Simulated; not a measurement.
# TiCo: from a starting cell to a relaxed one

The start is a generated trial cell of TiCo in the AFLOW prototype AB_cP8_198_a_a (B20, as in FeSi). A full variable-cell relaxation at zero pressure is run with PBE (plane waves to 420 eV, PAW, scalar-relativistic). The first steps use a coarse 7×7×7 k-mesh.

Initial structure:
```
CELL_PARAMETERS angstrom
      4.74015     0.00000     0.00000
      0.00000     4.74015     0.00000
      0.00000     0.00000     4.74015
ATOMIC_POSITIONS crystal
  Ti 0.13652 0.13652 0.13652
  Ti 0.63652 0.36348 0.86348
  Ti 0.86348 0.63652 0.36348
  Ti 0.36348 0.86348 0.63652
  Co 0.84240 0.84240 0.84240
  Co 0.34240 0.65760 0.15760
  Co 0.15760 0.34240 0.65760
  Co 0.65760 0.15760 0.34240
```
Spin-polarised start, with parallel moments on Co.

| Item | Result |
|---|---|
| Initial pressure | +4.0 GPa (positive: the cell is compressed) |
| Largest initial force | 0.82 eV/Å, on Ti1, Ti2, Ti3, Ti4 (atoms numbered as listed) |
| Outcome | The space group stays P2₁3 (No. 198) (the run could not lower it); the end is AFLOW prototype AB_cP8_198_a_a (B20, as in FeSi), with 8 atoms in the primitive cell |
| Shortest distances (start → end) | The closest pairs of elements (up to four, under 3.6 Å), start → end: Co–Ti 2.41 → 2.50 Å; Ti–Ti 2.91 → 2.98 Å; Co–Co 2.94 → 2.98 Å |
| Band gap at the end | no gap (metallic) |
| Moments at the end | zero (the starting moments vanished) |
| Optimiser moves | 6 |

Final values are on a 10×10×10 k-mesh of the relaxed cell. No spin polarisation in the result: the starting moments vanished. A magnetic state may lie lower.

The run could not lose the symmetry of its start, so the end can be a saddle point.

The relaxed structure here is a generated cell of TiCo: the first start was made by placing the elements on the sites of a structure type, and the end was not matched to a known phase here, so it may be hypothetical. Known forms of TiCo include space group No. 221.
